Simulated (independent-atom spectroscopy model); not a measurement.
Model calculation of the angle-resolved photoelectron peak ratio of a uniform film on a substrate, with effective attenuation lengths from TPP-2M inelastic mean free paths (nominal band gaps) corrected for elastic scattering by the single-scattering albedo, Dirac-Hartree-Slater cross sections, magic-angle geometry in the dipole approximation. Angles are from the surface normal. Film ZrN (6.95 g/cm³) on Si (2.33 g/cm³), photon energy 5414.7 eV, peaks Zr 2p3/2 (film) and Si 1s (substrate).

Attenuation lengths: 4.01 nm for the film peak in the film, 4.43 nm for the substrate peak in the film and 6.42 nm in the substrate.

Q: The model is R = R∞·[1 − exp(−d/(L_f cos θ))]/exp(−d/(L_s cos θ)), with L_f and L_s the lengths of the film and substrate peaks in the film, and R∞ = 1.316 the ratio of the two bulk signals. How thick is the film?

```
emission angle (°)  film/substrate ratio
                 0                 0.667
                10                 0.679
                20                 0.719
                30                 0.793
                40                 0.923
                45                  1.02
                50                  1.15
                55                  1.34
```

A: d = 1.7 nm. At normal emission 1 − exp(−d/L_f) = 0.346 and exp(−d/L_s) = 0.682, which gives R ≈ 0.667.
